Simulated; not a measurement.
Given:

Cs$_{2}$PtC$_{2}$:
Space group P-3m1 (No. 164); a = b = 5.687 Å, c = 5.220 Å, α = β = 90.00°, γ = 120.00°

```csv
atom,site,symmetry,x,y,z
Cs,2d,3m.,0.3333,0.6667,0.2751
Pt,1a,-3m.,0.0000,0.0000,0.0000
C,2c,3m.,0.0000,0.0000,0.3788
```

This is the r²SCAN-relaxed structure.

All from r²SCAN in a plane-wave PAW code, unless another level is named. Give the band gap.

1.37 eV (indirect).

Next, the HSE06 gap on the r²SCAN cell?

1.93 eV.

And the smallest direct gap on the standard path?

1.44 eV.

Predict the hole effective mass with spin–orbit coupling.

0.15, 3.7, 12 mₑ (principal values).

The workflow started from a Materials Project entry (that database holds measured and hypothetical structures alike); the Crystallography Open Database files this formula in space group No. 164, but the cells were not matched. Its standing as an ambient phase is unchecked. The cell was relaxed with r²SCAN under the symmetry of its start; its stability against distortions is not shown here. The run is not spin-polarised. Spin–orbit coupling is left out wherever it is not named.

Potentials: the later of the program's two PAW sets.
